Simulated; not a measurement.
LiF (rock salt, space group No. 225) under volume change, DFT-HSE06 with PAW potentials, scaled uniformly.

| V (Å³/atom) | E − E(relaxed) (meV/atom) | P (GPa) | gap on the k-mesh (eV) |
|---|---|---|---|
| 7.339 | 17.7 | 8.48 | 12.49 |
| 7.581 | ___ | ___ | ___ |
| 7.822 | 1.8 | 2.40 | 11.82 |
| 8.064 | 0.0 | 0.01 | 11.52 |
| 8.306 | 1.6 | -2.03 | 11.24 |
| 8.548 | 6.0 | -3.78 | 10.98 |
| 8.790 | ___ | ___ | ___ |

Problem. Complete the blanks.

Solution. 
- 7.581, E − E(relaxed) (meV/atom): 7.5
- 7.581, P (GPa): 5.20
- 7.581, gap on the k-mesh (eV): 12.14
- 8.790, E − E(relaxed) (meV/atom): 12.9
- 8.790, P (GPa): -5.29
- 8.790, gap on the k-mesh (eV): 10.73

Problem. What does a third-order Birch–Murnaghan fit give for V₀, B₀ and B′?

Solution. V₀ = 8.07 Å³/atom, B₀ = 73.6 GPa, B′ = 4.2.

Problem. How does the gap respond to pressure near equilibrium?

Solution. dE_g/d ln V ≈ -9.7 eV, so dE_g/dP = −(dE_g/d ln V)/B₀ ≈ 130 meV/GPa (for the gap sampled on this mesh).

Space group Fm-3m (rock salt). The cell was relaxed with HSE06 under the symmetry of its start.

Potentials: the later of the program's two PAW sets.
